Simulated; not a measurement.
Question: BPO$_{4}$ in space group I-4 (No. 82; P on 2a, B on 2c, O on 8g) is relaxed with DFT-r²SCAN with PAW potentials. What lattice parameters of the conventional cell result?

Answer: a = 4.352 Å, c = 6.660 Å.

Question: Give the free coordinates with the occupied sites.

Answer: In one choice of origin and axes:

```json
[
 {"atom": "P", "site": "2a", "symmetry": "-4..", "x": "0.0000", "y": "0.0000", "z": "0.0000"},
 {"atom": "B", "site": "2c", "symmetry": "-4..", "x": "0.0000", "y": "0.5000", "z": "0.2500"},
 {"atom": "O", "site": "8g", "symmetry": "1", "x": "0.1386", "y": "0.2586", "z": "0.1269"}
]
```

Question: Is it a metal or does it have a gap at this level?

Answer: A gap of 8.26 eV, indirect.

The workflow started from an entry of the Crystallography Open Database (COD), which files this formula under 2 space groups. Its standing as an ambient phase is unchecked. The cell was relaxed with r²SCAN under the symmetry of its start; whether a distortion lowers the energy is not shown.

Potentials: the later of the program's two PAW sets.
